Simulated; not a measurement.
PbS:
```cif
data_Pb2S2
_chemical_formula_sum 'Pb2 S2'
_space_group_name_H-M_alt 'P63/mmc'
_space_group_IT_number 194
_space_group_name_Hall '-P 6c 2c'
_cell_length_a 4.12313
_cell_length_b 4.12313
_cell_length_c 7.33320
_cell_angle_alpha 90.000
_cell_angle_beta 90.000
_cell_angle_gamma 120.000
loop_
_atom_site_label
_atom_site_type_symbol
_atom_site_symmetry_multiplicity
_atom_site_Wyckoff_symbol
_atom_site_fract_x
_atom_site_fract_y
_atom_site_fract_z
_atom_site_occupancy
Pb1 Pb 2 a 0.00000 0.00000 0.00000 1
S1 S 2 c 0.33333 0.66667 0.25000 1
```

Relaxed at zero pressure with r²SCAN in a plane-wave PAW code.

Task: The volume is raised by 6 % and shape and atoms relax at that volume. What pressure results, and how do the axes share the change?

Result: -2.9 GPa; a 2.4 %, b 2.4 %, c 1.1 %; the energy rises by 15 meV/atom.

Task: The gap sampled on the k-mesh is 0.24 eV before. And after?

Result: 0.38 eV.

Task: Give the new structure.

Result: 
Space group P6₃/mmc (No. 194); a = 4.221 Å, b = 4.221 Å, c = 7.417 Å, α = 90.00°, β = 90.00°, γ = 120.00°

```json
[
 {"atom": "Pb", "site": "2a", "symmetry": "-3m.", "x": "0.0000", "y": "0.0000", "z": "0.0000"},
 {"atom": "S", "site": "2c", "symmetry": "-6m2", "x": "0.3333", "y": "0.6667", "z": "0.2500"}
]
```

The phase is kept; no other phase was compared at this pressure.

Space group P6_3/mmc (NiAs type). The start of the workflow was typed in or built on a structure type; neither database checked (COD, Materials Project) lists it. It is not the phase usual at ambient conditions (space group No. 225). Symmetry was held in the r²SCAN relaxation; its stability against distortions is not shown here. Scalar-relativistic: spin–orbit coupling is off unless named, which matters more the heavier the elements.

Potentials: the later of the program's two PAW sets.
